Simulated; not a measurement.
**Question.** Each is relaxed and computed with r²SCAN in a plane-wave PAW code. Which is the only one with a gap?
(A) CdWO4, P2/c (Cd on 2f, W on 2e, O on 4g, O on 4g)
(B) SiW, CsCl type
(C) P2W, Cmc2_1 (P on 4a, P on 4a, W on 4a)
(D) WC, P-6m2 (W on 1a, C on 1f)

**Answer.** A, CdWO4, P2/c (Cd on 2f, W on 2e, O on 4g, O on 4g). CdWO4: gap 3.40 eV (indirect); SiW: metal; P2W: metal; WC: metal. Constructed cells (a structure type filled with these elements, in neither database checked): SiW, CsCl type. Standing as an ambient phase not checked: CdWO4, P2/c (Cd on 2f, W on 2e, O on 4g, O on 4g); P2W, Cmc2_1 (P on 4a, P on 4a, W on 4a). All cells were relaxed under the symmetry of their starts (and spin orders); stability against distortions was not tested throughout. Rows with no word on spin ran without spin polarisation. Scalar-relativistic: spin–orbit coupling is off unless named, which matters more the heavier the elements.

Potentials: the later of the program's two PAW sets.
